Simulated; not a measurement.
A starting guess for InGa$_{3}$Sb$_{3}$As:

```yaml
crystal:
  lattice:
    - [4.30381, 0.00000, 0.00000]
    - [0.00000, 4.30381, 0.00000]
    - [0.00000, 0.00000, 12.17300]
  atoms:
    - { symbol: In, position: [0.00000, 0.00000, 0.00000] }
    - { symbol: As, position: [0.50000, 0.00000, 0.12389] }
    - { symbol: Ga, position: [0.50000, 0.50000, 0.24852] }
    - { symbol: Sb, position: [0.00000, 0.50000, 0.37389] }
    - { symbol: Ga, position: [0.00000, 0.00000, 0.49926] }
    - { symbol: Sb, position: [0.50000, 0.00000, 0.62463] }
    - { symbol: Ga, position: [0.50000, 0.50000, 0.75000] }
    - { symbol: Sb, position: [0.00000, 0.50000, 0.87537] }
```

Question: What pressure and largest force component does DFT-PBE with PAW potentials find here?

Answer: 3.7 GPa and 1.49 eV/Å.

Question: Cell and atoms are relaxed under the start's symmetry. What changes?

Answer: The volume grows by 6.2 % and the energy changes by -52 meV/atom; space group Pmm2. Structure at the end of this first relaxation, on a coarse k-mesh:
```yaml
crystal:
  lattice:
    - [4.40197, 0.00000, 0.00000]
    - [0.00000, 4.38265, 0.00000]
    - [0.00000, 0.00000, 12.41788]
  atoms:
    - { symbol: In, position: [0.00000, 0.00000, 0.01282] }
    - { symbol: As, position: [0.50000, 0.00000, 0.13732] }
    - { symbol: Ga, position: [0.50000, 0.50000, 0.24575] }
    - { symbol: Sb, position: [0.00000, 0.50000, 0.37004] }
    - { symbol: Ga, position: [0.00000, 0.00000, 0.49531] }
    - { symbol: Sb, position: [0.50000, 0.00000, 0.61978] }
    - { symbol: Ga, position: [0.50000, 0.50000, 0.74561] }
    - { symbol: Sb, position: [0.00000, 0.50000, 0.86892] }
```

The start of the workflow was typed in or built on a structure type; neither database checked (COD, Materials Project) lists it. Its standing as an ambient phase is unchecked. The cell was relaxed with PBE under the symmetry of its start; whether a distortion lowers the energy is not shown. Scalar-relativistic: spin–orbit coupling is off unless named, which matters more the heavier the elements.

Potentials: the earlier of the program's two PAW sets.
